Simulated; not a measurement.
# A Hf vacancy in monoclinic HfO2, 95 atoms, charge −3

These are results of DFT, HSE06, PAW, plane waves in the unnamed code, not measurements.

The input as it was run:

```yaml
crystal:
  lattice:
    - [10.192033, 0.000000, -0.028122]
    - [0.000000, 10.353053, 0.000000]
    - [-1.730651, 0.000000, 10.398275]
  atoms:
    - { symbol: Hf, position: [0.138083, 0.021377, 0.104446] }
    - { symbol: Hf, position: [0.134441, 0.018717, 0.604374] }
    - { symbol: Hf, position: [0.138354, 0.521747, 0.103390] }
    - { symbol: Hf, position: [0.141406, 0.521848, 0.603129] }
    - { symbol: Hf, position: [0.639387, 0.022100, 0.102849] }
    - { symbol: Hf, position: [0.639336, 0.020525, 0.605783] }
    - { symbol: Hf, position: [0.638147, 0.522667, 0.105399] }
    - { symbol: Hf, position: [0.362175, 0.271237, 0.147917] }
    - { symbol: Hf, position: [0.359884, 0.266028, 0.650295] }
    - { symbol: Hf, position: [0.362831, 0.771952, 0.146485] }
    - { symbol: Hf, position: [0.365670, 0.769147, 0.647236] }
    - { symbol: Hf, position: [0.861441, 0.274527, 0.147967] }
    - { symbol: Hf, position: [0.857208, 0.276636, 0.646553] }
    - { symbol: Hf, position: [0.858400, 0.770252, 0.144559] }
    - { symbol: Hf, position: [0.854718, 0.761364, 0.644520] }
    - { symbol: Hf, position: [0.371795, 0.484522, 0.394882] }
    - { symbol: Hf, position: [0.361344, 0.477894, 0.895833] }
    - { symbol: Hf, position: [0.361054, 0.977861, 0.397004] }
    - { symbol: Hf, position: [0.362866, 0.978290, 0.896738] }
    - { symbol: Hf, position: [0.855602, 0.480570, 0.402135] }
    - { symbol: Hf, position: [0.858147, 0.480165, 0.892203] }
    - { symbol: Hf, position: [0.859468, 0.976333, 0.398008] }
    - { symbol: Hf, position: [0.860645, 0.975796, 0.895000] }
    - { symbol: Hf, position: [0.137556, 0.229320, 0.354342] }
    - { symbol: Hf, position: [0.136899, 0.228802, 0.854216] }
    - { symbol: Hf, position: [0.137019, 0.727880, 0.353834] }
    - { symbol: Hf, position: [0.138000, 0.729124, 0.852888] }
    - { symbol: Hf, position: [0.640939, 0.227891, 0.357068] }
    - { symbol: Hf, position: [0.643144, 0.233204, 0.854031] }
    - { symbol: Hf, position: [0.641046, 0.724872, 0.357135] }
    - { symbol: Hf, position: [0.637001, 0.721505, 0.845275] }
    - { symbol: O, position: [0.035383, 0.168263, 0.171802] }
    - { symbol: O, position: [0.034055, 0.166694, 0.671947] }
    - { symbol: O, position: [0.033880, 0.668573, 0.168999] }
    - { symbol: O, position: [0.037940, 0.668899, 0.670155] }
    - { symbol: O, position: [0.537511, 0.171322, 0.167612] }
    - { symbol: O, position: [0.537915, 0.174829, 0.667667] }
    - { symbol: O, position: [0.539019, 0.678375, 0.161712] }
    - { symbol: O, position: [0.535914, 0.679741, 0.668417], spin: 0.429 }
    - { symbol: O, position: [0.461860, 0.422213, 0.084002] }
    - { symbol: O, position: [0.431737, 0.430006, 0.583612], spin: 0.429 }
    - { symbol: O, position: [0.462524, 0.924605, 0.083245] }
    - { symbol: O, position: [0.459972, 0.925758, 0.583355] }
    - { symbol: O, position: [0.965423, 0.417609, 0.078171] }
    - { symbol: O, position: [0.969123, 0.418702, 0.580974] }
    - { symbol: O, position: [0.964379, 0.918138, 0.080027] }
    - { symbol: O, position: [0.962760, 0.914534, 0.578367] }
    - { symbol: O, position: [0.462845, 0.324428, 0.334061] }
    - { symbol: O, position: [0.462589, 0.325870, 0.834753] }
    - { symbol: O, position: [0.462479, 0.829411, 0.332355] }
    - { symbol: O, position: [0.462300, 0.829196, 0.835265] }
    - { symbol: O, position: [0.966723, 0.333880, 0.328852] }
    - { symbol: O, position: [0.972412, 0.337470, 0.828481] }
    - { symbol: O, position: [0.963237, 0.831025, 0.328276] }
    - { symbol: O, position: [0.968843, 0.835975, 0.829108] }
    - { symbol: O, position: [0.033452, 0.081404, 0.420397] }
    - { symbol: O, position: [0.034322, 0.082934, 0.922840] }
    - { symbol: O, position: [0.038569, 0.578861, 0.419480] }
    - { symbol: O, position: [0.038773, 0.581080, 0.920794] }
    - { symbol: O, position: [0.535708, 0.079240, 0.419924] }
    - { symbol: O, position: [0.538119, 0.077771, 0.917785] }
    - { symbol: O, position: [0.536466, 0.574618, 0.392342], spin: 0.429 }
    - { symbol: O, position: [0.536040, 0.575891, 0.918308] }
    - { symbol: O, position: [0.225127, 0.380138, 0.240545] }
    - { symbol: O, position: [0.223542, 0.378198, 0.742056] }
    - { symbol: O, position: [0.222685, 0.880202, 0.239789] }
    - { symbol: O, position: [0.223211, 0.879903, 0.740881] }
    - { symbol: O, position: [0.722843, 0.379606, 0.240762] }
    - { symbol: O, position: [0.733245, 0.369304, 0.752883], spin: 0.429 }
    - { symbol: O, position: [0.723471, 0.880162, 0.240176] }
    - { symbol: O, position: [0.722882, 0.879110, 0.740198] }
    - { symbol: O, position: [0.276140, 0.129376, 0.011574] }
    - { symbol: O, position: [0.273794, 0.128667, 0.510902] }
    - { symbol: O, position: [0.278407, 0.629447, 0.009815] }
    - { symbol: O, position: [0.276201, 0.632435, 0.506755] }
    - { symbol: O, position: [0.777681, 0.131231, 0.010667] }
    - { symbol: O, position: [0.776676, 0.123434, 0.512783] }
    - { symbol: O, position: [0.775188, 0.626731, 0.011243] }
    - { symbol: O, position: [0.792136, 0.639447, 0.496604], spin: 0.429 }
    - { symbol: O, position: [0.275850, 0.120643, 0.260954] }
    - { symbol: O, position: [0.275587, 0.119586, 0.761379] }
    - { symbol: O, position: [0.274389, 0.623148, 0.257507] }
    - { symbol: O, position: [0.277262, 0.620136, 0.760104] }
    - { symbol: O, position: [0.777119, 0.120984, 0.261023] }
    - { symbol: O, position: [0.776837, 0.117339, 0.760562] }
    - { symbol: O, position: [0.775699, 0.620074, 0.255567] }
    - { symbol: O, position: [0.792551, 0.630890, 0.772106], spin: 0.429 }
    - { symbol: O, position: [0.222866, 0.369956, 0.491695] }
    - { symbol: O, position: [0.224698, 0.370280, 0.991603] }
    - { symbol: O, position: [0.221482, 0.871832, 0.488316] }
    - { symbol: O, position: [0.224245, 0.870846, 0.991199] }
    - { symbol: O, position: [0.735150, 0.358607, 0.485918], spin: 0.429 }
    - { symbol: O, position: [0.722232, 0.372169, 0.995027] }
    - { symbol: O, position: [0.717867, 0.872268, 0.491620] }
    - { symbol: O, position: [0.723980, 0.869516, 0.989351] }
  symmetry: { detect: false }
kpoints:
  mp_grid: { grid: [1, 1, 1], shift: [0.25, 0.25, 0.25] }
hamiltonian:
  xc: hse06
total_charge: -3
magnetization:
  spin_polarized: true
scf:
  occupations: { method: fermi_dirac, width: 0.01 }
output:
  forces: true
  eigenvalues: true
  populations: true
  charged_corrections: { epsilon: 18 }
  eigenstates: { kpoints: [[0.25, 0.25, 0.25]], e_range: [-6.0, 6.0], localisation: true }
```

Launch command (of this form; memory limits and the device number are left out):

```sh
dft run in.yaml --threads 11 --pin off --runs-dir r --events-out ev --progress --plain --backend cuda
```

The program printed, less machine lines and repeats, with […] for rows cut from tables:

```
Pseudopotentials: kind: paw
Functional definition: HSE06
  parameter a = 0.25
  parameter omega = 0.11/bohr
  exchange = pbe_x - a*pbe_x_sr(omega) + a*exact_x_sr(omega)
  correlation = pbe_c
Crystal: 95 atoms, lattice volume = 1096.708 Å³
Basis set: ecut = 420 eV, 21483 PW (Γ), exchange–correlation on 144×144×144 points (8 copies of the dense FFT grid, shifted against one another)
Bands: 718, of which v1, the nominal top of the filled ones, is band 597 counted from 1 (596 counted from 0)
Symmetry: 1 space group operations
k-points: 1
Non-local potential: Hf, projectors of the file, l = 0: 3, l = 1: 2, l = 2: 2, l = 3: 3
Non-local potential: O, projectors of the file, l = 0: 2, l = 1: 2, l = 2: 1
PAW form: soft (Blöchl's): semilocal exchange-correlation on the pseudo side does not see the compensation charge
PAW frozen core: Hf, regenerated for the run's functional, and the local potential with it (the file was generated under x = pbe(κ = 0.804, μ = 0.2195149727645171), c = pbe(β = 0.06672455060314922))
PAW frozen core: O, regenerated for the run's functional, and the local potential with it (the file was generated under x = pbe(κ = 0.804, μ = 0.2195149727645171), c = pbe(β = 0.06672455060314922))
PAW one-centre angular grid: Hf, 590 points (default); XC on 64 Gauss nodes
PAW one-centre angular grid: O, 110 points (default); XC on 96 Gauss nodes
Initial density: superposition of atomic densities (chi_scale 0.1, normalization cell, long waves kept (reshape's long-wave potential 0.35 eV rms))
Starting moments: Σ|m| = 3.003 μB on 7 of 95 sites
Initial wavefunctions: pseudopotential atomic-orbital guess
Functional: x = pbe(κ = 0.804, μ = 0.2195149727645171), c = pbe(β = 0.06672455060314922), warm-up for x = pbe(κ = 0.804, μ = 0.2195149727645171) + 0.25 (exact − pbe) at short range (hse, ω = 0.20786987370883472 Å⁻¹), c = pbe(β = 0.06672455060314922); HSE06 as pw.x's `hse` composes it (authors' and Libxc's form: `xc: wpbeh`)
iter 1 solved again at ethr=5.00e-3 eV; its pass at ethr=1.00e-1 eV (dr2=5.97e1 eV) is discarded
SCF iter   1: F=—  HF=-523808.146325 eV  |F-HF|=—  |Δ(HF+E_count)|=         —  Δρ=4.08e-2 (↑3.96e-2 ↓4.08e-2)  dr2=6.04e1  dr2_m=9.55e-1  M=1.000 μB ∫|m|=1.783 μB  β_m=0.30  ethr=5.00e-3  ⟨swp⟩=3.0  Hψ=7054  notcnv=0
preconditioner: auto → none  [insulator: Δε(μ)=0.410 eV  Ē_g=18.747 eV  σ=0.010 eV  W_gap=1.00  n_scr=410 (ndim 8)  ℏωp=37.7 eV  f_vac=0.017  D(μ)=0.00/eV (n_scr^D=0)]
[…]
preconditioner: auto → Kerker (q_TF=auto, 2.767 Å⁻¹)  [metal: Δε(μ)=0.012 eV  Ē_g=18.316 eV  σ=0.010 eV  W_gap=0.29  n_scr=410 (ndim 8)  ℏωp=37.7 eV  f_vac=0.035  D(μ)=45.88/eV (n_scr^D=398)]
spin=Collinear: Kerker preconditioning applied to the charge; magnetization (m = ρ↑ − ρ↓) channel mixes plain (no charge-response kernel on spin).
[…]
Mixer restart at iter 9: flushing history
spin-set hold released at iteration 9 (site moments contracting): the magnetisation degrees of freedom join the quasi-Newton model from the next iteration; the mixer history was flushed
[…]
Initial density: handed on by an earlier stage of this run
Starting moments: Σ|m| = 3.003 μB on 7 of 95 sites; this step starts from the density that it was given
Initial wavefunctions: those handed on with the density
Functional: x = pbe(κ = 0.804, μ = 0.2195149727645171) + 0.25 (exact − pbe) at short range (hse, ω = 0.20786987370883472 Å⁻¹), c = pbe(β = 0.06672455060314922); HSE06 as pw.x's `hse` composes it (authors' and Libxc's form: `xc: wpbeh`)
Exchange kernel: α = 0.2500, screened, ω = 0.2079 Å⁻¹, Wigner–Seitz truncation, v(0) = 921.5191 eV·Å³, q-mesh 1×1×1, nearest image of the exchange supercell L = 10.19 Å, pair-density grid 50×50×50, without the augmentation charges, whose exchange is taken in its separable form (sized by the pseudopotential files, 72×72×72 at the most)
Frozen-core exchange: fock
preconditioner: auto → none  [insulator: Δε(μ)=1.780 eV  Ē_g=21.566 eV  σ=0.010 eV  W_gap=1.00  n_scr=410 (ndim 8)  ℏωp=37.7 eV  f_vac=0.083  D(μ)=0.00/eV (n_scr^D=0)]
hybrid outer 1: dexx = +7.278e-1 eV, tail = 1.69e-2 eV
preconditioner: auto → none  [insulator: Δε(μ)=1.844 eV  Ē_g=21.322 eV  σ=0.010 eV  W_gap=1.00  n_scr=410 (ndim 8)  ℏωp=37.7 eV  f_vac=0.088  D(μ)=0.00/eV (n_scr^D=0)]
[…]
SCF 3 converged in 13 iterations: F = -523798.775949 eV  dr2 = 1.60e-10
  Residual-converged pass: ⟨swp⟩=3.0  Hψ=3338  notcnv=0  max |occ|·‖R‖ = 1.7e-7 eV (tolerance 2.7e-7 eV)  dr2=1.87e-10  dr2_m=1.04e-11  dr2_onsite=1.28e-11  max |Δocc| = 0.0e0
  greatest PAW one-centre occupation: 1.003 electrons in one spin orbital (limit 2), on the Hf atom at site 19 (counted from 0), in its partial waves of l = 0
hybrid outer 2: dexx = +2.045e-4 eV, tail = 2.57e-6 eV, Δε = 1.38e-2 eV (about 6.56e-4 eV left of the loop's levels), ΔF = 1.53e-2 eV/Å (tail 2.60e-3)
[…]
preconditioner: auto → none  [insulator: Δε(μ)=1.852 eV  Ē_g=21.325 eV  σ=0.010 eV  W_gap=1.00  n_scr=410 (ndim 8)  ℏωp=37.7 eV  f_vac=0.088  D(μ)=0.00/eV (n_scr^D=0)]
[…]
SCF iter   7: F=—  HF=-523798.775945 eV  |F-HF|=—  |Δ(HF+E_count)|=   2.10e-9  Δρ=2.27e-7 (↑1.42e-7 ↓2.27e-7)  dr2=9.84e-10  dr2_m=1.06e-10  M=1.000 μB ∫|m|=1.169 μB  β_m=0.64  ethr=8.28e-12 (applied; sched 1.19e-12)  ⟨swp⟩=5.0  Hψ=2734  notcnv=0  defer=19
SCF iter   8: F=-523798.775945 eV  HF=-523798.775945 eV  |F-HF|=1.16e-10  |Δ(HF+E_count)|=  5.82e-11  Δρ=9.59e-8 (↑6.29e-8 ↓9.59e-8)  dr2=1.22e-10  dr2_m=3.30e-11  M=1.000 μB ∫|m|=1.169 μB  ethr=8.15e-12 (applied; sched 1.00e-12)  ⟨swp⟩=9.0  Hψ=2645  notcnv=0
SCF 4 converged in 8 iterations: F = -523798.775945 eV  dr2 = 1.22e-10
  Residual-converged pass: ⟨swp⟩=3.0  Hψ=3070  notcnv=0  max |occ|·‖R‖ = 2.5e-7 eV (tolerance 2.7e-7 eV)  dr2=1.51e-10  dr2_m=3.25e-11  dr2_onsite=1.99e-11  max |Δocc| = 0.0e0
hybrid outer 3: dexx = +2.071e-6 eV, tail = 1.92e-8 eV, Δε = 3.88e-4 eV (about 4.95e-5 eV left of the loop's levels), ΔF = 1.05e-3 eV/Å (tail 2.41e-4)
NSCF: frozen V_eff on 1 k-points
this state was not tested for a lower state beside it, because the functional holds exact exchange (a hybrid, or Hartree-Fock), whose exchange loop this test does not read (fock_operator); the stability check (scf.self_checks: high) cannot read this state: a pseudopotential is PAW: the check reads norm-conserving sets alone
hybrid SCF converged: 3 outer / 28 inner (+21 warm-up), last move |dexx| = 2.07e-6 eV, tail = 1.92e-8 eV
Magnetization: 1.0000 μB (597.0000 up, 596.0000 down)
Absolute magnetization: 1.1743 μB (∫|ρ↑−ρ↓|, with the PAW one-centre terms)
Spin contamination: 0.0081 ħ² per cell (⟨S²⟩ above its minimum at these occupations)
Per-site moments (μB) at R_I (Å): [(5.681679194999051e-6, 0.8413813817270754), (-1.9000458008601468e-5, 0.8393321949623888), (-2.8069797931369326e-5, 0.8422118498812283), (-0.001040259454736794, 0.8394424763049051), (1.3783482823539462e-5, 0.8420988692078684), (-3.904521587065283e-6, 0.846997738403975), (-3.366201614691514e-5, 0.8425537811253794), (-6.329950878423883e-5, 0.841120123594296), (-0.00
Free energy (F): -523798.775946 eV
Harris-Foulkes:  -523798.775946 eV  (|F-HF|=1.16e-10)
Internal energy: -523798.775946 eV  (E = F + TS)
E sigma→0 (E₀):  -523798.775946 eV
Fermi energy:    13.864024 eV
--- Per-component energies (eV) ---
  E_band       = -3278.447128
  E_kinetic    = 24329.826569
  E_local      = -196093.047584  (includes V_loc(G=0)·N_el)
  E_nonlocal   = -35982.852120
  E_hartree    = 89699.302473
  E_xc         = -11145.587089
  E_vxc        = -11330.221788  (∫ρ·V_xc dr)
  E_exx        = -4838.931618  (= α·E_x^exact, valence–valence)
  E_paw        = -222541.507509  (= ΣΔE_a)
  E_vpaw       = 46076.946572  (= ΣTr[D̂ρ^β])
  E_aug_tail   = 0.157572  (compensation charges beyond the density's cutoff)
  E_ewald      = -167260.143083
  E_core_change = 34.006446  (= ΣΔE_core)
  E_smearing   = -0.000000  (= −TS)
  E_closure    = -0.000003  (closes the sum)
  E_deformation_potential = -69.039507  (in the stress; not in F)
  Σ components = -523798.775946   (vs F -523798.775946, Δ=0.00e0)
--- Forces (eV/Å), atoms counted from 1 ---
  atom   1  Hf    -0.17065839    -0.08756394    -0.08570695
  atom   2  Hf    -0.17175428    -0.17663513    -0.06361427
  atom   3  Hf    -0.17591668    -0.03466001    -0.12032779
  atom   4  Hf    -0.43689186     0.10012989    -0.07546064
  atom   5  Hf    -0.10695629    -0.10114049    -0.06969409
  atom   6  Hf    -0.07442550    -0.27395030    -0.08551674
  atom   7  Hf    -0.10630722     0.04501182    -0.09061407
  atom   8  Hf     0.15468331    -0.05684758    -0.00361312
  atom   9  Hf    -0.30657812    -1.02787618     0.52199354
  atom  10  Hf     0.22779333    -0.05819679     0.05749448
  atom  11  Hf     0.69961247    -0.19962234     0.20201174
  atom  12  Hf     0.10262903    -0.04351622     0.08083199
  atom  13  Hf     0.09095583     0.06726783     0.03498611
  atom  14  Hf     0.06867050    -0.10238511     0.04609389
  atom  15  Hf     0.00516814    -0.18380168     0.06452138
  atom  16  Hf     0.22067974     0.59138603    -0.90917378
  atom  17  Hf     0.19750071     0.20414127     0.18898621
  atom  18  Hf     0.18143052    -0.04249416     0.13002218
  atom  19  Hf     0.18625884    -0.11494957     0.04585109
  atom  20  Hf     0.08329769     0.14210232     0.16348915
  atom  21  Hf     0.08716530     0.15166308    -0.04905261
  atom  22  Hf     0.09300137     0.02426943     0.08611360
  atom  23  Hf     0.07984252     0.00083798     0.00807993
  atom  24  Hf    -0.23891863    -0.00283101    -0.17387770
  atom  25  Hf    -0.23723959     0.07097925    -0.04397605
  atom  26  Hf    -0.18411736     0.05853750    -0.04090449
  atom  27  Hf    -0.14843613     0.07418558    -0.12022057
  atom  28  Hf     0.01843368     0.07797352    -0.05726711
  atom  29  Hf    -0.01362253     0.05197245     0.00803349
  atom  30  Hf    -0.13872702    -0.04403976     0.03234590
  atom  31  Hf    -0.25426189    -0.04792236    -0.52188929
  atom  32  O      0.08390104     0.00584577     0.06050500
  atom  33  O      0.09129606    -0.01777240     0.04539556
  atom  34  O      0.08956827    -0.01324019     0.04176034
  atom  35  O      0.11143308    -0.04092681     0.04824717
  atom  36  O      0.00175112     0.01530992     0.04795309
  atom  37  O     -0.14004410     0.20358550    -0.02576562
  atom  38  O      0.00522972     0.00915547     0.01404755
  atom  39  O     -0.25510544     0.21237828     0.20370665
  atom  40  O     -0.08575562    -0.05235264    -0.02327138
  atom  41  O      0.09067733     0.16125434     0.14918874
  atom  42  O     -0.05142635     0.01404530    -0.02365057
  atom  43  O     -0.04877921     0.14257538    -0.10619480
  atom  44  O     -0.02338704    -0.02056163    -0.00875259
  atom  45  O      0.00264595    -0.00639348    -0.04368982
  atom  46  O     -0.02218209     0.01200498    -0.03520679
  atom  47  O      0.00825946     0.05747084    -0.06793633
  atom  48  O     -0.12627175     0.05965090     0.10241205
  atom  49  O     -0.07934720     0.00995610    -0.21100588
  atom  50  O     -0.08571209     0.03863051    -0.04512355
  atom  51  O     -0.16600641     0.12584891     0.05473538
  atom  52  O     -0.00863964    -0.04680116    -0.05708770
  atom  53  O     -0.00680476    -0.06854883    -0.01671093
  atom  54  O     -0.02253857     0.00832845    -0.04190837
  atom  55  O     -0.01789091     0.00216336    -0.00862715
  atom  56  O      0.08134719     0.03168702     0.04800080
  atom  57  O      0.08305922     0.03558335     0.03522163
  atom  58  O      0.08948995     0.01796756     0.03822605
  atom  59  O      0.08290520     0.02097679     0.09056925
  atom  60  O      0.02969756     0.03753051     0.02107216
  atom  61  O      0.03939029     0.04958524     0.01831621
  atom  62  O     -0.23986285    -0.17911279     0.05852648
  atom  63  O     -0.06015629    -0.10464148     0.11624694
  atom  64  O      0.07764387    -0.01842317     0.05705199
  atom  65  O      0.18293624    -0.03638456    -0.08178355
  atom  66  O      0.05799864    -0.01107350    -0.00739894
  atom  67  O     -0.00559824     0.05777267     0.03638405
  atom  68  O      0.04558335    -0.03478899    -0.00489034
  atom  69  O     -0.03985190    -0.08601717     0.03932932
  atom  70  O      0.05976593     0.02497000     0.00771145
  atom  71  O      0.10342116     0.09521079     0.03291223
  atom  72  O     -0.04802763     0.02609717     0.00071648
  atom  73  O     -0.01941214     0.11054181     0.05940546
  atom  74  O     -0.08256733    -0.01897961     0.00358332
  atom  75  O     -0.02381356    -0.16758229    -0.01480205
  atom  76  O     -0.05859736    -0.01768601    -0.00275709
  atom  77  O     -0.06292316    -0.01495504    -0.02923969
  atom  78  O     -0.01859815    -0.02895390     0.05199136
  atom  79  O     -0.02917257     0.04899417    -0.05618825
  atom  80  O     -0.05814088     0.04330427    -0.00303700
  atom  81  O      0.03637106     0.13017230    -0.10728162
  atom  82  O     -0.01330504    -0.08023396     0.03592877
  atom  83  O     -0.07741621    -0.09501850    -0.02319696
  atom  84  O     -0.05930630    -0.00674326     0.00275766
  atom  85  O     -0.09276034     0.03706605     0.01336202
  atom  86  O     -0.03348022    -0.00098967    -0.03545784
  atom  87  O      0.00664669     0.00589080     0.05170056
  atom  88  O      0.66544460     0.18901627     0.36767716
  atom  89  O      0.05315083    -0.01491399    -0.01460158
  atom  90  O      0.02655645     0.03532625    -0.03438110
  atom  91  O      0.04006865     0.02686570     0.01677042
  atom  92  O     -0.01839137    -0.09197162    -0.04100947
  atom  93  O      0.05026792    -0.03251148    -0.00399646
  atom  94  O      0.07403639     0.05417452    -0.02209622
  atom  95  O      0.07848154     0.08867465     0.06571620
  max |Σ_I F_I| component: 6.36e-5 eV/Å
--- Charged-cell corrections in eV (Makov–Payne, q = -3.000 e, ε = 18.000) ---
  F (periodic)     = -523798.775946  (uncorrected; the corrections below are reported, never added to it)
  E_corr1          = +0.991707  (monopole, q²α_M/2εL)
  F Makov-Payne    = -523797.784238  (F + E_corr1; no measured alignment; for a localised charge, not one spread in a band: unchecked)
--- Band table (eV) ---
  k-point 0 ↑: bands = ["-50.5444", "-50.4411", "-50.3904", "-50.3856", "-50.3745", "-50.3703", "-50.3373", "-50.3325", "-50.3286", "-50.3132", "-50.3107", "-50.3021", "-50.2888", "-50.2869", "-50.2802", "-50.2717", "-50.2504", "-50.2490", "-50.2383", "-50.2339", "-50.2156", "-50.2024", "-50.1775", "-50.1603", "-50.0280", "-49.9968", "-49.9959", "-49.9598", "-49.9547", "-49.8752", "-49.8535", "-18 …
  k-point 0 ↓: bands = ["-50.5523", "-50.4375", "-50.3904", "-50.3856", "-50.3745", "-50.3704", "-50.3373", "-50.3325", "-50.3287", "-50.3131", "-50.3107", "-50.3022", "-50.2903", "-50.2869", "-50.2802", "-50.2718", "-50.2504", "-50.2491", "-50.2383", "-50.2339", "-50.2234", "-50.2026", "-50.1775", "-50.1603", "-50.0280", "-49.9968", "-49.9959", "-49.9597", "-49.9545", "-49.8758", "-49.8537", "-18 …
--- Löwdin populations: 95 sites ---
  site symbol       q [e]    m [muB]
     0     Hf     24.4818     0.0000
     1     Hf     24.4800    -0.0002
[…]
    93      O      6.7467     0.0005
    94      O      6.7661    -0.0000
  spilling = 0.002866 (of n_electrons = 1193.000000)
```

Total energies depend on the potentials used, so only differences within one code and one set of settings carry meaning.

The atoms are those of an earlier PBEsol relaxation. One k point and one spin start were run, so the state needn't be the lowest, and an added charge can sit in a band of the host.

Time: 2.5 min of wall time on one NVIDIA H100 with 11 processor threads, on a host shared with other runs; peak host memory 5.2 GiB.
